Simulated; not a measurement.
The relaxed structure here is a generated cell of GaAs: the first start was made by placing the elements on the sites of a structure type, and the end was not matched to a known phase here, so it may be hypothetical. Known forms of GaAs include space group No. 216.

The end point of a relaxation of GaAs. The numbers are results of PBE (plane waves to 420 eV, PAW, scalar-relativistic), not measurements.

```xyz
8
Lattice="5.2408 0.0000 0.0000 0.0000 5.2408 0.0000 0.0000 0.0000 7.3681" Properties=species:S:1:pos:R:3 pbc="T T T"
Ga     3.9306     3.9306     1.8420
Ga     1.3102     1.3102     1.8420
Ga     1.3102     3.9306     5.5261
Ga     3.9306     1.3102     5.5261
As     0.0000     2.6204     3.3848
As     2.6204     0.0000     3.9833
As     0.0000     2.6204     7.0689
As     2.6204     0.0000     0.2992
```

**Question.** Find the space group and the Wyckoff positions (tolerance 0.01 Å).

**Answer.** Space group P4₂/ncm, origin choice 1 (No. 138); a = b = 5.241 Å, c = 7.368 Å, α = β = γ = 90.00°

| atom | site | symmetry | x | y | z |
|---|---|---|---|---|---|
| Ga | 4c | ..2/m | 0.2500 | 0.2500 | 0.2500 |
| As | 4e | 2.mm | 0.5000 | 0.0000 | 0.0406 |

**Question.** Give the shortest distances between elements (the closest pairs, up to four, under 3.6 Å).

**Answer.** As–Ga 2.41 Å.

* **Volume per atom**: 25.30 Å³
* **Band gap**: no gap (metallic)
* **Density of states at the Fermi level**: about 0.17 states/eV/atom (0.05 eV Fermi–Dirac broadening, 9×9×7 k-mesh)

No spin polarisation in the result.

The run could not lose the symmetry of its start: the end is stationary, and may be a saddle point rather than a minimum.

It was reached from a disturbed copy of a P4₂/mmc (No. 131) cell, against which it lies -0.03 eV/atom.
